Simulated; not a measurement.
PbS:
```
PbS
1.0
    0.00000     2.98401     2.98401
    2.98401     0.00000     2.98401
    2.98401     2.98401     0.00000
S Pb
1 1
Cartesian
  0.00000   0.00000   0.00000
  2.98401   2.98401   2.98401
```

This is the HSE06-relaxed structure.

All from HSE06 (plane waves, PAW), unless another level is named. Give the band gap.

0.86 eV (direct).

Next, the valence-band maximum?

at L.

Space group Fm-3m (rock salt). The HSE06 relaxation kept the symmetry of its start. The hybrid was solved on a coarse mesh, the path and, where they were found, the r²SCAN edge points; its band edges are the extreme levels among these. Spin–orbit coupling is left out wherever it is not named.

Potentials: the later of the program's two PAW sets.
